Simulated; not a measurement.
# Property card for NiO

NiO:
```yaml
crystal:
  lattice:
    - [1.47458, 0.85135, 4.79581]
    - [-1.47458, 0.85135, 4.79581]
    - [0.00000, -1.70270, 4.79581]
  atoms:
    - { symbol: Ni, position: [0.00000, 0.00000, 0.00000] }
    - { symbol: O, position: [0.75000, 0.75000, 0.75000] }
    - { symbol: Ni, position: [0.50000, 0.50000, 0.50000] }
    - { symbol: O, position: [0.25000, 0.25000, 0.25000] }
```
The run is spin-polarised; directions of the spins, atom by atom: ↑ 0 ↓ 0.

Space group R-3m (No. 166), nearly rock salt; conventional cell a = 2.9492 Å, b = 2.9492 Å, c = 7.1937 Å, α = 90.00°, β = 90.00°, γ = 120.00°.

Method: plane-wave PAW r²SCAN. The cell and atoms are relaxed at this level. Other levels are named where they apply.

Cell and energy:

- Volume per atom: 9.03 Å³
- Density: 6.87 g/cm³
- Formation energy from the elements (no fitted shifts): -1.15 eV/atom

Electronic structure:

* **Band gap**: 2.39 eV (indirect)
* **Valence-band maximum**: off the standard path, at k = (0.198, 0.349, 0.349) in fractions of the reciprocal vectors
* **Conduction-band minimum**: off the standard path, at k = (0.266, 0.266, 0.479) in fractions of the reciprocal vectors
* **Direct gap at the conduction-band minimum**: 2.61 eV

Magnetism:

- Magnetic order = antiferromagnetic
- Net moment = 0.00 μB per atom

The cell lies within 0.08 Å of space group Fm-3m (rock salt), so the lower symmetry may be a remainder of the relaxation or due to the spin order. The r²SCAN relaxation kept the symmetry of its start, as lowered by the spin order. The final state is antiferromagnetic, chosen from 3 collinear starts compared on coarse meshes (ties went to the first, and starts can fall back to one state), not a proven ground state. Textbook magnetic order: antiferromagnetic. Other orbital occupations within this spin state were not tried. No Hubbard U is applied. Point labels and valley counts follow the cell and symmetry of the run, lower than the named group. The references are the lowest solids computed at this level, not always the standard phases (solids in place of the gases).

Potentials: the earlier of the program's two PAW sets. The files were generated under PBE; for other functionals the program regenerates the frozen cores, and for LDA and PBEsol the local potential too.
